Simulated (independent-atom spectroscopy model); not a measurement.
Calculated thin-foil intensities (RBEB ionisation, xraylib yields and rates) for an ideal detector. Only a fixed set of main lines is modelled (Kα, Kβ; from Sc Lℓ, Lη, Lα, Lβ1-4,6,15, Lγ1-3; from Gd Mα and Mβ, which are rough), and Siegbahn partners within 80 eV are merged at their weighted mean. Lines under 0.5 % are left out. Conditions: 80 keV beam, spectrum up to 10 keV.

Problem. Every element of the compound shows at least one peak. Which elements are present, and in what ratio?

```
energy (keV)  relative intensity
       0.743                 5.7
       0.760                 1.4
       0.851                76.2
       0.868                20.9
       0.940                 4.0
       1.487               100.0
       1.554                 1.3
       7.472                67.2
       8.265                 9.1
```

In this model the signal per atom, relative to the largest, is 1.00 for the peak at 0.851, 0.875 for the peak at 1.487.

Solution. Al₃Ni₂. Assignments: 0.743 Ni Lℓ, 0.760 Ni Lη, 0.851 Ni Lα1,2, 0.868 Ni Lβ1, 0.940 Ni Lβ3,4, 1.487 Al Kα1,2, 1.554 Al Kβ1,3, 7.472 Ni Kα1,2, 8.265 Ni Kβ1,3. Intensity over signal per atom gives Ni 76.2/1.00 ≈ 76, Al 100.0/0.875 ≈ 110, in the ratio 2 : 3.
